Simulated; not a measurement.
**Two states of TiCl$_{2}$**

```
Ti Cl
1.0
     6.08762    0.00000    0.00000
     0.00000    6.08762    0.00000
     0.00000    0.00000    4.00171
Ti Cl
2 4
Direct
  0.00000 0.00000 0.00000
  0.50000 0.50000 0.50000
  0.30400 0.30400 0.00000
  0.69600 0.69600 0.00000
  0.80400 0.19600 0.50000
  0.19600 0.80400 0.50000
```

The numbers come from plane-wave PAW DFT: r2SCAN, 500 eV, 4×4×6 Γ-centred k points, gaussian occupations (width 0.0404 eV). Nothing was relaxed.

State A: Ti1 up, Ti2 up (collinear spin). State B: Ti1 up, Ti2 down (collinear spin).

Q: Which state is lower, and how do they differ?

A: State A is lower by 10.9 meV an atom at zero smearing.

```tsv
state	free energy (meV/atom)	largest moment in a small sphere (μB)	net moment (μB/cell)	gap on mesh (eV)	pressure (GPa)	largest force (eV/Å)
A	0.0	1.61	4.00	0.76	-4.0	0.01
B	10.9	1.58	0.00	0.84	-3.7	0.03
```

Origin: a known structure type with other elements, at an estimated volume, so it need not be a known compound.

Of two timed runs behind this (inputs of 6 atoms), the shorter took 1.7 min of wall time and the longer 1.8 min, on one thread (processor not recorded). The program was a development build.
